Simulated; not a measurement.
Input file for the program:

Input:
```yaml
crystal:
  lattice:
    - [0.0, 1.9796668245, 1.9796668245]
    - [1.9796668245, 0.0, 1.9796668245]
    - [1.9796668245, 1.9796668245, 0.0]
  atoms:
    - { symbol: Co, position: [0.0, 0.0, 0.0], spin: 0.05 }
    - { symbol: C, position: [0.5, 0.5, 0.5], spin: 0.0 }
kpoints:
  mp_grid: { grid: [31, 31, 31] }
hamiltonian:
  xc: pbesol
  pseudopotentials: { paw: { folder: ./paw }, kind: paw }
magnetization: { spin_polarized: true }
scf:
  occupations: { method: fermi_dirac, width: 0.1 }
elastic: { mode: relaxed_ion, stencil: two_point, amplitude: 0.005, f_tol: 0.0005 }
```

Output (shortened):

```
Pseudopotential: Co, paw, valence charge 17
Pseudopotential: C, paw, valence charge 4
Functional definition: PBEsol
a single point of the input's cell can leave the moments in the input for a lower state (scf.lower_state_search) …
Crystal: 2 atoms, lattice volume = 15.517 Å³
Basis set: ecut = 420 eV, 307 PW (Γ), exchange–correlation on 40×40×40 points (8 copies of the dense FFT grid, shifted against one another)
Bands: 15, of which v1, the nominal top of the filled ones, is band 11 counted from 1 (10 counted from 0)
Symmetry: 48 space group operations
Space group: Fm-3m (ITA 225), of the structure as read, at distance tolerance 2.5e-5 Å
k-points: 816 of 29791
Starting moments: Σ|m| = 0.05 μB on 1 of 2 sites
SCF 1 converged in 13 iterations: F = -5338.297914 eV  dr2 = 1.02e-9
Crystal: 2 atoms, lattice volume = 15.517 Å³
Starting moments: Σ|m| = 3 μB on 1 of 2 sites
SCF 2 converged in 18 iterations: F = -5338.297914 eV  dr2 = 3.03e-11
WARN: a single point of the input's cell can leave the moments in the input for a lower state (scf.lower_state_search) …
Crystal: 2 atoms, lattice volume = 15.517 Å³
Stability of the state it starts from, as read at its close in the collinear treatment …
SCF 3 converged in 6 iterations: F = -5338.297914 eV  dr2 = 8.21e-14
WARN: this state was not checked for a lower one beside it: the run's test of it (scf.lower_state_search) could not run behind this SCF …
Crystal: 2 atoms, lattice volume = 15.439 Å³
Symmetry: 16 space group operations
k-points: 2176 of 29791
SCF 4 converged in 9 iterations: F = -5338.296993 eV  dr2 = 7.76e-15
Crystal: 2 atoms, lattice volume = 15.595 Å³
Basis set: ecut = 420 eV, 315 PW (Γ), exchange–correlation on 40×40×40 points (8 copies of the dense FFT grid, shifted against one another)
SCF 5 converged in 8 iterations: F = -5338.297355 eV  dr2 = 2.71e-16
Crystal: 2 atoms, lattice volume = 15.517 Å³
Symmetry: 8 space group operations
k-points: 4096 of 29791
SCF 6 converged in 8 iterations: F = -5338.297861 eV  dr2 = 6.00e-14
Crystal: 2 atoms, lattice volume = 15.517 Å³
SCF 7 converged in 7 iterations: F = -5338.297861 eV  dr2 = 9.79e-15
SCF converged after 6 iterations
Magnetization: 0.0000 μB (10.5000 up, 10.5000 down)
Absolute magnetization: 0.0000 μB (∫|ρ↑−ρ↓|)
Spin contamination: 0.0000 ħ² per cell (⟨S²⟩ above its minimum at these occupations)
Per-site moments (μB) at R_I (Å): [(0.0, 0.81661256510625), (0.0, 0.81661256510625)]
Free energy (F): -5338.297914 eV
Harris-Foulkes:  -5338.297914 eV  (|F-HF|=9.09e-13)
Internal energy: -5338.238105 eV  (E = F + TS)
E sigma→0 (E₀):  -5338.268009 eV
Entropy (-TS):   -0.059809 eV (-29.905 meV/atom)
Fermi energy:    18.502802 eV
--- Per-component energies (eV) ---
  E_band       = -217.413635
  E_kinetic    = 379.683240
  E_local      = -2867.470514  (includes V_loc(G=0)·N_el)
  E_nonlocal   = 462.172407
  E_hartree    = 1274.691441
  E_xc         = -139.240182
  E_vxc        = -177.407662  (∫ρ·V_xc dr)
  E_paw        = -1635.904375  (= ΣΔE_a)
  E_vpaw       = -563.773985  (= ΣTr[D̂ρ^β])
  E_aug_tail   = 0.000015  (compensation charges beyond the density's cutoff)
  E_ewald      = -2812.379656
  E_core_change = 0.209520  (= ΣΔE_core)
  E_smearing   = -0.059809  (= −TS)
  E_closure    = 0.000000  (closes the sum)
  Σ components = -5338.297914   (vs F -5338.297914, Δ=0.00e0)
--- Forces (eV/Å), atoms counted from 1 ---
  atom   1  Co     0.00000000     0.00000000     0.00000000
  atom   2  C      0.00000000     0.00000000     0.00000000
  max |Σ_I F_I| component: 0.0 eV/Å
--- Stress (GPa, compression-positive) ---
        0.344786       0.000000       0.000000
        0.000000       0.344786       0.000000
        0.000000       0.000000       0.344786
  P = ⅓ Tr σ = 0.3448 GPa (3.448 kbar)
--- Band table (eV; the first three rows and the last of 1632) ---
  k-point 0 ↑: bands = ["-76.8079", "-40.2120", "-40.2120", "-40.2120", "2.5825", "15.8261", "15.8261", "15.8261", "16.2640", "16.2640", "19.6734", "19.6734", "19.6734", "31.2827", "35.4040"]
  k-point 1 ↑: bands = ["-76.8078", "-40.2131", "-40.2121", "-40.2121", "2.6089", "15.7891", "15.8266", "15.8266", "16.2137", "16.2137", "19.6409", "19.7451", "19.7451", "31.3227", "35.2094"]
  k-point 2 ↑: bands = ["-76.8074", "-40.2164", "-40.2126", "-40.2126", "2.6881", "15.6772", "15.8019", "15.8019", "16.1042", "16.1042", "19.5511", "19.9455", "19.9455", "31.4339", "34.7570"]
  k-point 815 ↓: bands = ["-76.7912", "-40.2832", "-40.2806", "-40.2519", "7.3850", "12.5087", "12.5643", "13.3821", "17.5870", "17.8423", "17.9120", "19.5031", "19.6510", "31.8022", "32.8650"]
--- Elastic constants: 2 strain directions × 2 members + reference (group order 48) ---
  dense FFT box of the reference and of every strained cell: 20×20×20
  strains applied: 11, 23; error gains: componentwise 1.00 (the most a stress slope's error grows in a printed constant), spectral 1.73 (1 for all six strains …
  C = ∂σ_k/∂η_j (tension-positive GPa; Voigt order 11 22 33 23 13 12):
       611.291    204.228    204.228      0.000      0.000      0.000
       204.228    611.291    204.228      0.000      0.000      0.000
       204.228    204.228    611.291      0.000      0.000      0.000
         0.000      0.000      0.000     44.296      0.000      0.000
         0.000      0.000      0.000      0.000     44.296      0.000
         0.000      0.000      0.000      0.000      0.000     44.296
  reference stress σ⁰ (GPa):     -0.345     -0.345     -0.345      0.000      0.000      0.000
  moduli (Voigt/Reuss/Hill, GPa): K = 339.92/339.92/339.92   G = 107.99/64.47/86.23   E = 238.52   ν = 0.383
  mechanically stable: yes (min eigenvalue of sym C = 44.30 GPa)
  strain η (Voigt 11):  stress-route row diagonal C_11 = 611.29 GPa, energy-path curvature d²(F+E_count+ΔE)/dδ²/Ω₀ = 611.20 GPa
         δ    σ_11 (GPa)             F (eV)   n_scf  n_hpsi   n_pw
    -5.000e-3      -3.4970       -5338.2969926       9  625602    314   relax 0 steps, max|allowed force component| 0.0 eV/Å
     5.000e-3       2.6159       -5338.2973550       8  548977    322   relax 0 steps, max|allowed force component| 0.0 eV/Å
  strain η (Voigt 23):  stress-route row diagonal C_44 = 44.30 GPa, energy-path curvature d²(F+E_count+ΔE)/dδ²/Ω₀ = 44.50 GPa
         δ    σ_23 (GPa)             F (eV)   n_scf  n_hpsi   n_pw
    -5.000e-3      -0.2215       -5338.2978614       8  1113468    316   relax 0 steps, max|allowed force component| 0.0 eV/Å
     5.000e-3       0.2215       -5338.2978614       7  976323    316   relax 0 steps, max|allowed force component| 0.0 eV/Å
```

Cost: around 5 core-minutes (rough) on shared cores.

The start of the workflow was typed in or built on a structure type; neither database checked (COD, Materials Project) lists it. Its standing as an ambient phase is unchecked. The PBEsol relaxation kept the symmetry of its start; whether a distortion lowers the energy is not shown. The workflow began spin-polarised and lost its moments. The cell computed holds one magnetic atom, so no antiferromagnetic order was within reach. Its formation energy is positive at this level, so the cell may be metastable or incomplete. As this level gives no gap, shear constants depend on the k-mesh and smearing (Fermi–Dirac, 0.1 eV here). On the denser mesh and wider smearing of the elastic run this cell carries a stress of 0.3 GPa.

Potentials: the earlier of the program's two PAW sets. The files were generated under PBE; for other functionals the program regenerates the frozen cores, and for LDA and PBEsol the local potential too.

The program is a plane-wave DFT code.
